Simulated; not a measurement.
Polymorphs of Te₂O₃

Theory: DFT PBE, scalar-relativistic, plane waves, PAW. All cells share a 420 eV cutoff and Γ-centred k meshes spaced at most about 0.3 Å⁻¹ (about 0.25 or finer for metals, 2π included). No spin polarisation.

The zero of energy is the elements' standard structures at the same level (O₂ as a molecule); no fitted shifts are applied.

All energies are static (0 K, no zero-point motion). The comparison covers the computed candidates alone. The k mesh leaves some 4 meV/atom of noise in the energy of each metallic cell. Weakly bound directions are ill-defined at this level, which has no dispersion term (P2_1/m, I-43m, P-3m1), and this can change margins and order among such cells. These runs have no spin–orbit coupling, which can matter for Te. Kohn–Sham gaps at this level usually fall short of measured ones. The missing spin–orbit coupling can work the other way here. The reference form of Te is held partly by dispersion forces, which this level lacks.

Invented guesses were relaxed alike, and ends that match in structure were merged. ΔE counts from the first row. Coordination counts O atoms around Te (those within 1.25 times the shortest such distance or 1.15 times the sum of covalent radii, 1.27 where that leaves under three; a plus sign parts nearer from farther groups; a slash parts the counts of unlike sites). The ends were matched against large subsets of the Crystallography Open Database and the Materials Project, so a missing match doesn't prove that a structure is unreported.

| # | reached from | type and space group | atoms | Å³/atom | coordination | ΔE (meV/atom) | gap on mesh (eV) | in databases |
| --- | --- | --- | --- | --- | --- | --- | --- | --- |
| 1 | a cell proposed by chemical analogy | P2_1/m (No. 11) | 10 | 19.8 | Te 2/3 | 0 | 0.43 | no match |
| 2 | corundum type (R-3c) | R-3c (No. 167) | 10 | 17.4 | Te 3 | 131 | 0.28 | no match |
| 3 | a cell proposed by chemical analogy | I-43m (No. 217) | 10 | 21.3 | Te 3 | 139 | 0.00 | no match |
| 4 | A-type sesquioxide type (P-3m1) | P-3m1 (No. 164) | 5 | 16.6 | Te 3+3 | 340 | 0.00 | no match |

The lowest: Space group P2_1/m (No. 11), monoclinic, a = 4.557 Å, b = 5.477 Å, c = 7.986 Å, β = 97.0°. Around Te on its first site lie 1 O at 1.86 Å and 2 O at 1.98 Å; Te on its second site is surrounded by 2 O at 1.99 Å; O on a site of symmetry 1 is surrounded by 2 Te at 1.98–1.99 Å; O on a site of symmetry m is surrounded by 1 Te at 1.86 Å. Its energy over the elements is −0.658 eV/atom. A negative formation energy is needed for stability but isn't enough: competing phases decide. An observed structure of this formula, if there is one, may be missing.

```yaml
crystal:
  lattice:
    - [4.55746, 0.00000, 0.00000]
    - [0.00000, 5.47700, 0.00000]
    - [-0.97560, 0.00000, 7.92622]
  atoms:
    - { symbol: Te, position: [0.80484, 0.25000, 0.12106] }
    - { symbol: Te, position: [0.53733, 0.75000, 0.33842] }
    - { symbol: Te, position: [0.19516, 0.75000, 0.87894] }
    - { symbol: Te, position: [0.46267, 0.25000, 0.66158] }
    - { symbol: O, position: [0.83836, 0.49752, 0.30251] }
    - { symbol: O, position: [0.83836, 0.00248, 0.30251] }
    - { symbol: O, position: [0.20303, 0.25000, 0.09232] }
    - { symbol: O, position: [0.16164, 0.99752, 0.69749] }
    - { symbol: O, position: [0.16164, 0.50248, 0.69749] }
    - { symbol: O, position: [0.79697, 0.75000, 0.90768] }
```

The second: Space group R-3c (No. 167), trigonal, a = 6.482 Å, c = 14.308 Å. Te is surrounded by 3 O at 2.08 Å and 1 Te at 2.92 Å; O is surrounded by 2 Te at 2.08 Å. Counting O atoms around Te, the first has Te 2/3 and the second has Te 3. The second holds Te–Te pairs (shortest 2.92 Å); in the first the shortest Te–Te distance is 3.54 Å. Cells relaxed within their symmetry can be saddle points. Some types were kept out of the candidates beforehand, so the set may lack a known form.
